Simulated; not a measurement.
Input:

IrC (zinc blende, F-43m), a = 4.5800 Å, b = 4.5800 Å, c = 4.5800 Å, α = 90.00°, β = 90.00°, γ = 90.00°; the cell used has 2 atoms.

This is the PBEsol-relaxed structure.

Problem. All from DFT-PBEsol with PAW potentials, unless another level is named. Predict the electronic character.

Solution. metallic (no gap).

Problem. Give the formation energy from the elements (no fitted shifts).

Solution. 0.53 eV/atom.

Problem. And the density of states at the Fermi level?

Solution. 0.34 states/eV per atom (mean over ±0.08 eV).

Problem. Next, the gap with spin–orbit coupling?

Solution. none (metallic).

The start of the workflow was typed in or built on a structure type; neither database checked (COD, Materials Project) lists it. Its standing as an ambient phase is unchecked. The PBEsol relaxation kept the symmetry of its start; whether a distortion lowers the energy is not shown. The run is not spin-polarised. Its formation energy is positive at this level, so the cell may be metastable or incomplete. The references are the lowest solids computed at this level, not always the standard phases. Spin–orbit coupling is left out wherever it is not named.

Potentials: the earlier of the program's two PAW sets. The files were generated under PBE; for other functionals the program regenerates the frozen cores, and for LDA and PBEsol the local potential too.
